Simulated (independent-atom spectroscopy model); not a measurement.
Calculated: specular X-ray reflectivity by Parratt recursion with Névot-Croce roughness and Henke factors; no beam divergence or background; θ is the grazing angle of incidence, not 2θ. Photon energy 8047.8 eV (λ = 1.5406 Å).

Question: A film of MgF₂ lies on InP (density 4.81 g/cm³, roughness 0.72 nm). What thickness, density and surface roughness give this curve?

| θ (°) | log₁₀ R |
| --- | --- |
| 0.08 | 0.00 |
| 0.11 | 0.00 |
| 0.14 | -0.01 |
| 0.17 | -0.01 |
| 0.2 | -0.01 |
| 0.23 | -0.03 |
| 0.26 | -0.61 |
| 0.29 | -0.26 |
| 0.32 | -1.90 |
| 0.35 | -1.07 |
| 0.38 | -1.48 |
| 0.41 | -3.16 |
| 0.44 | -1.85 |
| 0.47 | -1.83 |
| 0.5 | -2.48 |
| 0.53 | -2.95 |
| 0.56 | -2.30 |
| 0.59 | -2.36 |
| 0.62 | -3.00 |
| 0.65 | -3.26 |
| 0.68 | -2.71 |
| 0.71 | -2.75 |
| 0.74 | -3.29 |
| 0.77 | -3.62 |
| 0.8 | -3.08 |
| 0.83 | -3.06 |
| 0.86 | -3.49 |
| 0.89 | -3.94 |
| 0.92 | -3.43 |
| 0.95 | -3.33 |
| 0.98 | -3.65 |
| 1.01 | -4.16 |
| 1.04 | -3.77 |
| 1.07 | -3.59 |
| 1.1 | -3.80 |
| 1.13 | -4.28 |
| 1.16 | -4.09 |
| 1.19 | -3.85 |
| 1.22 | -3.95 |
| 1.25 | -4.36 |
| 1.28 | -4.38 |
| 1.31 | -4.11 |
| 1.34 | -4.12 |
| 1.37 | -4.43 |
| 1.4 | -4.61 |
| 1.43 | -4.36 |
| 1.46 | -4.30 |
| 1.49 | -4.51 |
| 1.52 | -4.77 |
| 1.55 | -4.61 |

Answer: The curve was made with thickness 33.9 nm, density 2.83 g/cm³ and roughness 0.29 nm. In a fit the fringe spacing fixes the thickness, the fringe contrast the density (the film is lighter than the substrate, whose critical angle can dominate), and the decay at high angle the roughness. Three successive clear minima on this grid, from 1.28° to 1.52°, give λ/(2Δsin θ) ≈ 37 nm without a refraction correction.
